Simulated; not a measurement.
Bi2S3 in space group Pnma (No. 62; Pearson symbol oP20) at seven volumes, LDA (plane waves, PAW), shape and atoms relaxed at each. One row is withheld.

| V (Å³/atom) | P (GPa) |
|---|---|
| 21.378 | 6.24 |
| 22.083 | 3.65 |
| 22.788 | 1.59 |
| 23.492 | 0.00 |
| 24.197 | -1.17 |
| 24.902 | -1.97 |
| 25.607 | ? |

Fit the shown pressures and predict the withheld one.

Third-order Birch–Murnaghan: P = (3/2)B₀(x^(7/2) − x^(5/2))[1 + (3/4)(B′ − 4)(x − 1)] with x = (V₀/V)^(2/3). Least squares on the six rows gives V₀ = 23.506 Å³/atom, B₀ = 44.60 GPa, B′ = 8.56. At V = 25.607, x = 0.9445 and P = -2.61 GPa. The run itself gave -2.48 GPa.

Symmetry was held in the LDA relaxation. A crystal of weakly bound layers computed without a dispersion correction: the cell and the soft elastic constants depend strongly on that. Spin–orbit coupling is left out wherever it is not named.

Potentials: the later of the program's two PAW sets.
